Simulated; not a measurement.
How far is this Ti₃O₂ from the hull?

Level of theory: DFT PBE, scalar-relativistic, plane waves, PAW. Settings: cutoff 420 eV, Γ-centred meshes spaced at most about 0.3 Å⁻¹, and about 0.25 Å⁻¹ or finer for metals (2π included), Gaussian smearing. No spin polarisation.

Energies over the elements count from the elements' standard structures at the same level (O₂ as a molecule), with no fitted energy shifts.

These are static total energies at zero pressure. In such compounds of Ti a zero gap at this level may well be an artefact, since no Hubbard U is applied.

The competitors are the elements and 17 reference phases of this chemical system (from databases or known types, among them Ti10O13, Ti2O, Ti2O3, Ti3O, Ti3O2, Ti3O4, Ti3O5, Ti4O3), relaxed at the same level; some compounds that the Crystallography Open Database lists (Ti9O17) aren't among them, so the margin is a lower bound.

The candidate was reached from: random cell.

Space group P6/mmm (No. 191). a = 5.427 Å, b = 5.427 Å, c = 2.844 Å, α = 90.00°, β = 90.00°, γ = 120.00°
```csv
atom,site,symmetry,x,y,z
Ti,3g,mmm,0.5000,0.0000,0.5000
O,2c,-6m2,0.3333,0.6667,0.0000
```

Question: Where does it stand against these competitors?

Answer: Not stable. Its formation energy is -1.432 eV/atom. The lowest competing mixture at this composition is this:

| phase | space group | source | share of atoms | ΔE_f (eV/atom) |
| --- | --- | --- | --- | --- |
| Ti2O | P-3m1 (No. 164) | COD | 0.6000 | -1.801 |
| TiO | P-62m (No. 189) | Materials Project | 0.4000 | -2.559 |

The mixture lies at -2.104 eV/atom, and the candidate lies at least 0.67 eV/atom above it. The candidate matches no cell in the subsets of the Crystallography Open Database and the Materials Project at hand. A phase this far over the hull is unlikely to be made.
